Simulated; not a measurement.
A run. Input:

Input:
```yaml
crystal:
  lattice:
    - [4.5256196672, 0.0, 0.0]
    - [0.0, 4.5256196672, 0.0]
    - [0.0, 0.0, 7.4722778158]
  atoms:
    - { symbol: Ba, position: [0.0, 0.5, 0.8099633455] }
    - { symbol: Ba, position: [0.5, 0.0, 0.1900366545] }
    - { symbol: Br, position: [0.5, 0.0, 0.6508970484] }
    - { symbol: Br, position: [0.0, 0.5, 0.3491029516] }
    - { symbol: F, position: [0.5, 0.5, 0.0] }
    - { symbol: F, position: [0.0, 0.0, 0.0] }
kpoints:
  mp_grid: { grid: [6, 6, 4] }
hamiltonian:
  xc: r2scan
  pseudopotentials: { kind: paw }
scf:
  occupations: { method: gaussian, width: 0.01 }
relax:
  f_tol: 0.01
  max_steps: 60
  cell: { stress_tol: 0.008 }
output: { eigenvalues: true }
```

Output (shortened):

```
Pseudopotential: Ba, paw, valence charge 10
Pseudopotential: Br, paw, valence charge 7
Pseudopotential: F, paw, valence charge 7
Functional definition: r2SCAN
Crystal: 6 atoms, lattice volume = 153.041 Å³
Basis set: ecut = 500 eV, 3879 PW (Γ), exchange–correlation on 144×144×240 points (64 copies of the dense FFT grid, shifted against one another)
Bands: 30, of which v1, the nominal top of the filled ones, is band 24 counted from 1 (23 counted from 0)
Symmetry: 16 space group operations
Space group: P4/nmm (ITA 129), of the structure as read, at distance tolerance 5.3e-5 Å
k-points: 30 of 144
SCF iter   1: F=—  HF=-19148.887805 eV  |F-HF|=—  |Δ(HF+E_count)|=         —  Δρ=6.50e-3  dr2=8.05e-2  dr2_τ=7.14e-2  ethr=1.77e-3  ⟨swp⟩=9.2  Hψ=5317  notcnv=0
preconditioner: auto → Resta (q_TF=auto, 2.249 Å⁻¹)
SCF iter   2: F=—  HF=-19148.997627 eV  |F-HF|=—  |Δ(HF+E_count)|=   1.10e-1  Δρ=2.90e-3  dr2=8.23e-3  dr2_τ=1.60e-3  ethr=1.68e-4  ⟨swp⟩=3.0  Hψ=2044  notcnv=0  defer=51
SCF iter   3: F=—  HF=-19148.995955 eV  |F-HF|=—  |Δ(HF+E_count)|=   1.67e-3  Δρ=9.93e-4  dr2=1.74e-3  dr2_τ=1.90e-4  ethr=1.72e-5  ⟨swp⟩=3.0  Hψ=2016  notcnv=0  defer=51
SCF iter   4: F=—  HF=-19148.995608 eV  |F-HF|=—  |Δ(HF+E_count)|=   3.47e-4  Δρ=3.00e-4  dr2=8.35e-5  dr2_τ=1.08e-5  ethr=3.62e-6  ⟨swp⟩=3.0  Hψ=1777  notcnv=0  defer=51
SCF iter   5: F=—  HF=-19148.995662 eV  |F-HF|=—  |Δ(HF+E_count)|=   5.44e-5  Δρ=6.06e-5  dr2=4.65e-6  dr2_τ=6.31e-7  ethr=1.74e-7  ⟨swp⟩=2.0  Hψ=1496  notcnv=0  defer=51
SCF iter   6: F=—  HF=-19148.995664 eV  |F-HF|=—  |Δ(HF+E_count)|=   1.37e-6  Δρ=1.20e-5  dr2=1.76e-7  dr2_τ=1.96e-8  ethr=9.68e-9  ⟨swp⟩=3.0  Hψ=1569  notcnv=0  defer=51
SCF iter   7: F=-19148.995664 eV  HF=-19148.995664 eV  |F-HF|=3.60e-9  |Δ(HF+E_count)|=   1.44e-7  Δρ=1.85e-6  dr2=5.34e-9  dr2_τ=5.94e-10  ethr=2.08e-10  ⟨swp⟩=11.2  Hψ=4636  notcnv=0
SCF 1 converged in 7 iterations: F = -19148.995664 eV  dr2 = 5.34e-9
relax step   1: F+E_penalty+E_count = -19148.99566399 eV  Δ(F+E_penalty+E_count) = +0.000e0 eV  max|allowed force component| = 6.203e-3 eV/Å  Δτ_max = 0.0000 Å  P = -0.005 GPa  Ω = 153.041 Å³  (7 SCF iters, dr2 threshold 1.00e-7 eV, accepted)
Crystal: 6 atoms, lattice volume = 153.019 Å³
iter 1 solved again at ethr=1.36e-7 eV; its pass at ethr=3.10e-3 eV (dr2=6.55e-5 eV) is discarded
SCF iter   1: F=—  HF=-19148.995564 eV  |F-HF|=—  |Δ(HF+E_count)|=         —  Δρ=1.41e-4  dr2=6.69e-5  dr2_τ=7.79e-5  ethr=1.36e-7  ⟨swp⟩=2.7  Hψ=4698  notcnv=0
preconditioner: auto → Resta (q_TF=auto, 2.249 Å⁻¹)
SCF iter   2: F=—  HF=-19148.995635 eV  |F-HF|=—  |Δ(HF+E_count)|=   7.13e-5  Δρ=6.31e-5  dr2=1.02e-5  dr2_τ=3.96e-7  ethr=1.36e-7  ⟨swp⟩=2.0  Hψ=1692  notcnv=0
SCF iter   3: F=—  HF=-19148.995640 eV  |F-HF|=—  |Δ(HF+E_count)|=   5.15e-6  Δρ=2.72e-5  dr2=8.78e-7  dr2_τ=8.54e-8  ethr=2.13e-8  ⟨swp⟩=2.1  Hψ=1430  notcnv=0
SCF iter   4: F=—  HF=-19148.995660 eV  |F-HF|=—  |Δ(HF+E_count)|=   1.98e-5  Δρ=8.99e-6  dr2=9.98e-8  dr2_τ=6.26e-9  ethr=1.83e-9  ⟨swp⟩=2.0  Hψ=1427  notcnv=0
SCF iter   5: F=—  HF=-19148.995660 eV  |F-HF|=—  |Δ(HF+E_count)|=   5.75e-8  Δρ=1.43e-6  dr2=2.96e-9  dr2_τ=2.91e-10  ethr=2.08e-10  ⟨swp⟩=2.0  Hψ=1603  notcnv=0
SCF iter   6: F=-19148.995660 eV  HF=-19148.995660 eV  |F-HF|=1.53e-10  |Δ(HF+E_count)|=   3.11e-9  Δρ=4.43e-7  dr2=2.49e-10  dr2_τ=1.51e-11  ethr=1.10e-12  ⟨swp⟩=5.2  Hψ=3818  notcnv=0
SCF 2 converged in 6 iterations: F = -19148.995660 eV  dr2 = 2.49e-10
relax step   2: F+E_penalty+E_count = -19148.99566001 eV  Δ(F+E_penalty+E_count) = +3.989e-6 eV  max|allowed force component| = 1.193e-2 eV/Å  Δτ_max = 0.0024 Å  P = -0.014 GPa  Ω = 153.019 Å³  energy of the carried Pulay correction = +5.207e-6 eV  (6 SCF …
Crystal: 6 atoms, lattice volume = 153.014 Å³
iter 1 solved again at ethr=5.02e-8 eV; its pass at ethr=3.10e-3 eV (dr2=2.41e-5 eV) is discarded
SCF iter   1: F=—  HF=-19148.995630 eV  |F-HF|=—  |Δ(HF+E_count)|=         —  Δρ=8.33e-5  dr2=2.41e-5  dr2_τ=2.41e-5  ethr=5.02e-8  ⟨swp⟩=3.1  Hψ=4357  notcnv=0
preconditioner: auto → Resta (q_TF=auto, 2.249 Å⁻¹)
SCF iter   2: F=—  HF=-19148.995660 eV  |F-HF|=—  |Δ(HF+E_count)|=   3.04e-5  Δρ=3.82e-5  dr2=4.01e-6  dr2_τ=1.35e-7  ethr=5.02e-8  ⟨swp⟩=2.0  Hψ=1501  notcnv=0
SCF iter   3: F=—  HF=-19148.995681 eV  |F-HF|=—  |Δ(HF+E_count)|=   2.08e-5  Δρ=1.60e-5  dr2=2.90e-7  dr2_τ=2.86e-8  ethr=8.35e-9  ⟨swp⟩=2.0  Hψ=1439  notcnv=0
SCF iter   4: F=—  HF=-19148.995681 eV  |F-HF|=—  |Δ(HF+E_count)|=   2.80e-8  Δρ=5.29e-6  dr2=3.48e-8  dr2_τ=2.34e-9  ethr=6.03e-10  ⟨swp⟩=2.0  Hψ=1430  notcnv=0
SCF iter   5: F=—  HF=-19148.995681 eV  |F-HF|=—  |Δ(HF+E_count)|=   1.65e-8  Δρ=8.40e-7  dr2=1.12e-9  dr2_τ=8.39e-11  ethr=7.26e-11  ⟨swp⟩=2.0  Hψ=1594  notcnv=0
SCF iter   6: F=—  HF=-19148.995681 eV  |F-HF|=—  |Δ(HF+E_count)|=   1.08e-9  Δρ=2.57e-7  dr2=7.97e-11  dr2_τ=6.59e-12  ethr=2.34e-12  ⟨swp⟩=2.0  Hψ=1411  notcnv=0
SCF iter   7: F=—  HF=-19148.995681 eV  |F-HF|=—  |Δ(HF+E_count)|=  6.91e-11  Δρ=2.63e-8  dr2=1.59e-12  dr2_τ=7.98e-14  ethr=1.00e-12  ⟨swp⟩=1.0  Hψ=900  notcnv=0
SCF iter   8: F=-19148.995681 eV  HF=-19148.995681 eV  |F-HF|=1.46e-11  |Δ(HF+E_count)|=  3.64e-12  Δρ=7.54e-9  dr2=9.68e-14  dr2_τ=7.15e-15  ethr=1.00e-12  ⟨swp⟩=5.0  Hψ=3780  notcnv=0
SCF 3 converged in 8 iterations: F = -19148.995681 eV  dr2 = 9.68e-14
relax step   3: F+E_penalty+E_count = -19148.99568111 eV  Δ(F+E_penalty+E_count) = -1.712e-5 eV  max|allowed force component| = 6.974e-4 eV/Å  Δτ_max = 0.0009 Å  P = -0.003 GPa  Ω = 153.014 Å³  energy of the carried Pulay correction = +6.272e-6 eV  (8 SCF iters, accepted)
Crystal: 6 atoms, lattice volume = 153.006 Å³
iter 1 solved again at ethr=1.53e-10 eV; its pass at ethr=3.10e-3 eV (dr2=7.36e-8 eV) is discarded
SCF iter   1: F=—  HF=-19148.995684 eV  |F-HF|=—  |Δ(HF+E_count)|=         —  Δρ=7.13e-6  dr2=8.41e-8  dr2_τ=7.70e-7  ethr=1.53e-10  ⟨swp⟩=3.0  Hψ=5271  notcnv=0
preconditioner: auto → Resta (q_TF=auto, 2.249 Å⁻¹)
SCF iter   2: F=—  HF=-19148.995684 eV  |F-HF|=—  |Δ(HF+E_count)|=   5.71e-7  Δρ=3.58e-6  dr2=2.73e-8  dr2_τ=7.41e-10  ethr=1.53e-10  ⟨swp⟩=2.0  Hψ=1620  notcnv=0
SCF iter   3: F=—  HF=-19148.995684 eV  |F-HF|=—  |Δ(HF+E_count)|=   5.25e-9  Δρ=1.90e-6  dr2=4.28e-9  dr2_τ=3.83e-10  ethr=5.70e-11  ⟨swp⟩=2.2  Hψ=1434  notcnv=0
SCF iter   4: F=—  HF=-19148.995684 eV  |F-HF|=—  |Δ(HF+E_count)|=  8.22e-10  Δρ=6.48e-7  dr2=4.44e-10  dr2_τ=3.80e-11  ethr=8.92e-12  ⟨swp⟩=2.0  Hψ=1442  notcnv=0
SCF iter   5: F=-19148.995684 eV  HF=-19148.995684 eV  |F-HF|=2.91e-11  |Δ(HF+E_count)|=  4.44e-10  Δρ=2.65e-7  dr2=6.71e-11  dr2_τ=5.52e-12  ethr=1.00e-12  ⟨swp⟩=4.6  Hψ=3144  notcnv=0
SCF 4 converged in 5 iterations: F = -19148.995684 eV  dr2 = 6.71e-11
relax step   4: F+E_penalty+E_count = -19148.99568409 eV  Δ(F+E_penalty+E_count) = -2.978e-6 eV  max|allowed force component| = 7.293e-4 eV/Å  Δτ_max = 0.0002 Å  P = -0.001 GPa  Ω = 153.006 Å³  energy of the carried Pulay correction = +8.244e-6 eV  (5 SCF …
Crystal: 6 atoms, lattice volume = 153.006 Å³
iter 1 solved again at ethr=8.20e-7 eV; its pass at ethr=3.10e-3 eV (dr2=3.94e-4 eV) is discarded
SCF iter   1: F=—  HF=-19148.995654 eV  |F-HF|=—  |Δ(HF+E_count)|=         —  Δρ=1.38e-6  dr2=1.81e-9  dr2_τ=6.22e-10  ethr=8.20e-7  ⟨swp⟩=3.1  Hψ=7741  notcnv=0
preconditioner: auto → Resta (q_TF=auto, 2.249 Å⁻¹)
SCF iter   2: F=—  HF=-19148.995676 eV  |F-HF|=—  |Δ(HF+E_count)|=   2.17e-5  Δρ=1.23e-6  dr2=1.45e-9  dr2_τ=5.49e-10  ethr=3.77e-12  ⟨swp⟩=4.2  Hψ=3029  notcnv=0
SCF iter   3: F=—  HF=-19148.995676 eV  |F-HF|=—  |Δ(HF+E_count)|=  2.26e-10  Δρ=6.40e-7  dr2=3.69e-10  dr2_τ=1.24e-10  ethr=3.02e-12  ⟨swp⟩=2.0  Hψ=1080  notcnv=0
SCF iter   4: F=—  HF=-19148.995676 eV  |F-HF|=—  |Δ(HF+E_count)|=  1.82e-11  Δρ=2.35e-7  dr2=4.72e-11  dr2_τ=9.88e-12  ethr=1.00e-12  ⟨swp⟩=2.8  Hψ=1520  notcnv=0
SCF iter   5: F=-19148.995676 eV  HF=-19148.995676 eV  |F-HF|=7.28e-12  |Δ(HF+E_count)|=  3.64e-12  Δρ=1.43e-8  dr2=3.40e-13  dr2_τ=3.53e-14  ethr=1.00e-12  ⟨swp⟩=5.1  Hψ=4405  notcnv=0
SCF 5 converged in 5 iterations: F = -19148.995676 eV  dr2 = 3.40e-13
relax step   5: F+E_penalty+E_count = -19148.99567568 eV  Δ(F+E_penalty+E_count) = +8.407e-6 eV  max|allowed force component| = 7.236e-4 eV/Å  Δτ_max = 0.0000 Å  P = -0.001 GPa  Ω = 153.006 Å³  stress off target by 5.76e-3 GPa  SCF on the basis re-selected at …
basis re-selected at this cell: Δ(F+E_penalty+E_count) = +8.407e-6 eV, ΔP = +0.000 GPa vs the last step
the relaxation is at rest under the 16 symmetry operations that the run kept from its start: a minimum is not shown …
SCF converged after 5 iterations
Stability not checked: this state was not tested for a lower state beside it, because too few of the mixer's solves of this state at the end of the SCF gave a …
Free energy (F): -19148.995676 eV
Harris-Foulkes:  -19148.995676 eV  (|F-HF|=7.28e-12)
Internal energy: -19148.995676 eV  (E = F + TS)
E sigma→0 (E₀):  -19148.995676 eV
Fermi energy:    7.068568 eV
--- Per-component energies (eV) ---
  E_band       = -199.579679
  E_kinetic    = 1024.874683
  E_local      = -2567.720931  (includes V_loc(G=0)·N_el)
  E_nonlocal   = 396.401599
  E_hartree    = 948.222983
  E_xc         = -979.009396
  E_vxc        = -762.713851  (∫ρ·V_xc dr)
  E_paw        = -15449.001474  (= ΣΔE_a)
  E_vpaw       = -229.982611  (= ΣTr[D̂ρ^β])
  E_aug_tail   = 0.002060  (compensation charges beyond the density's cutoff)
  E_vtau       = 43.113417  (kinetic-family band-sum trace: ∫τ·v_τ [+ j·A + Jᵃ·Aᵃ] dr)
  E_ewald      = -2522.526862
  E_core_change = -0.238339  (= ΣΔE_core)
  E_smearing   =  0.000000  (= −TS)
  E_closure    = 0.000000  (closes the sum)
  Σ components = -19148.995676   (vs F -19148.995676, Δ=0.00e0)
  [band-id]    e_kinetic+e_local+e_nonlocal+2·e_hartree+e_vxc+e_vpaw+e_augmentation_tail+e_vtau = -199.579668   (vs E_band -199.579679, Δ=1.11e-5)
--- Forces (eV/Å), atoms counted from 1 ---
  atom   1  Ba     0.00000000     0.00000000     0.00072356
  atom   2  Ba     0.00000000     0.00000000    -0.00072356
  atom   3  Br     0.00000000     0.00000000    -0.00001630
  atom   4  Br     0.00000000     0.00000000     0.00001630
  atom   5  F      0.00000000     0.00000000     0.00000000
  atom   6  F      0.00000000     0.00000000     0.00000000
  max |Σ_I F_I| component: 0.00e0 eV/Å
--- Stress (GPa, compression-positive) ---
        0.001623       0.000000       0.000000
        0.000000       0.001623       0.000000
        0.000000       0.000000      -0.005757
  P = ⅓ Tr σ = -0.0008 GPa (-0.008 kbar)
--- Band table (eV; the first three rows and the last of 30) ---
  k-point 0: bands = ["-21.4011", "-21.2019", "-17.8729", "-17.8266", "-8.8112", "-8.4517", "-6.2068", "-6.2068", "-5.9467", "-5.9381", "-5.9381", "-5.8292", "1.3136", "1.4126", "1.4738", "1.4738", "1.9276", "1.9276", "3.1757", "3.5924", "3.5924", "4.3347", …
  k-point 1: bands = ["-21.3998", "-21.2034", "-17.8729", "-17.8265", "-8.8305", "-8.4405", "-6.2016", "-6.2016", "-5.9438", "-5.9438", "-5.9412", "-5.8074", "1.2819", "1.4116", "1.4788", "1.4788", "1.9102", "1.9102", "3.2260", "3.6369", "3.6369", "4.1183", …
  k-point 2: bands = ["-21.3984", "-21.2049", "-17.8729", "-17.8264", "-8.8485", "-8.4306", "-6.1961", "-6.1961", "-5.9498", "-5.9498", "-5.9344", "-5.7869", "1.2491", "1.4105", "1.4843", "1.4843", "1.8927", "1.8927", "3.3247", "3.6851", "3.6851", "3.8652", …
  k-point 29: bands = ["-21.2017", "-21.2017", "-18.0017", "-18.0017", "-8.5632", "-8.5632", "-6.2087", "-6.2087", "-6.1172", "-6.1172", "-5.9419", "-5.9419", "1.2947", "1.2947", "1.8704", "1.8704", "1.9828", "1.9828", "2.9173", "2.9173", "3.7717", "3.7717", …
--- Relaxed structure (4 steps of the walk, 3 accepted, 1 SCFs on fresh bases) ---
  F+E_penalty+E_count = -19148.99567568 eV   max|allowed force component| = 7.236e-4 eV/Å   (the final SCF, on the basis selected at the relaxed cell)
  cell:  # Å, volume = 153.0060 Å³
    - [4.525878308760312, 0.0, 0.0]
    - [0.0, 4.525878308760312, 0.0]
    - [0.0, 0.0, 7.469691680682336]
  atoms:
    - { symbol: Ba, position: [0.0, 0.5000000000000001, 0.8098413099093974] }
    - { symbol: Ba, position: [0.5000000000000001, 0.0, 0.19015869009060277] }
    - { symbol: Br, position: [0.5000000000000001, 0.0, 0.6510282522854173] }
    - { symbol: Br, position: [0.0, 0.5000000000000001, 0.34897174771458267] }
    - { symbol: F, position: [0.5000000000000001, 0.5000000000000001, 0.0] }
    - { symbol: F, position: [0.0, 0.0, 0.0] }
```

Cost: around 110 core-seconds (rough) on shared cores.

The workflow started from a Materials Project entry (that database holds measured and hypothetical structures alike); the Crystallography Open Database files this formula in space group No. 129, but the cells were not matched. Its standing as an ambient phase is unchecked. The cell was relaxed with r²SCAN under the symmetry of its start; whether a distortion lowers the energy is not shown. Scalar-relativistic: spin–orbit coupling is off unless named, which matters more the heavier the elements.

Potentials: the later of the program's two PAW sets.

The program is a plane-wave DFT code.
